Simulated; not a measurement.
LaSe (rock salt)

```xyz
2
Lattice="0.0000 3.0533 3.0533 3.0533 0.0000 3.0533 3.0533 3.0533 0.0000" Properties=species:S:1:pos:R:3 pbc="T T T"
La     0.0000     0.0000     0.0000
Se     3.0533     3.0533     3.0533
```

Equation-of-state scan: isotropic scaling of the cell above, V₀ being its volume. Symmetry pins the atoms to their sites.

All values below come from PBE (plane waves to 420 eV, PAW, scalar-relativistic). k mesh 13×13×13 (Γ-centred), Fermi-Dirac smearing 0.05 eV. E stands for the smeared free energy. Stress and pressure are positive under compression. LaSe is run without spin polarisation. LaSe was relaxed with its symmetry unable to fall. The zero of ΔE is the relaxed starting cell. The last digit holds for this mesh only.

```csv
V (Å³/atom),ΔE (meV/atom)
23.910,214.9
25.048,111.0
26.187,withheld
27.325,10.5
28.464,0.0
29.602,9.1
30.741,33.8
31.879,70.9
33.018,118.0
```

Fit a third-order Birch-Murnaghan form (E₀, V₀, B₀, B₀′ free) to the given rows and predict ΔE at V = 26.187.

Least squares on the 8 given rows: ΔE = E₀ + (9V₀B₀/16)·y²·[2 + (B₀′ − 4)y], y = (V₀/V)^(2/3) − 1, with V₀ = 28.463 Å³/atom, B₀ = 68.36 GPa (160.2 GPa = 1 eV/Å³; the term in eV is multiplied by 1000), B₀′ = 4.58, E₀ = 0.05 meV/atom; root-mean-square residual 0.04 meV/atom. At 26.187 the fit gives 45.4 meV/atom; the calculation gives 45.5 meV/atom, so the interpolation is off by -0.1 (-0.2 %). For the pressure the fit gives 6.9 GPa against the computed 6.9 GPa.

(Under strain, the slope of the energy per volume gives the stress and its curvature an elastic modulus.)
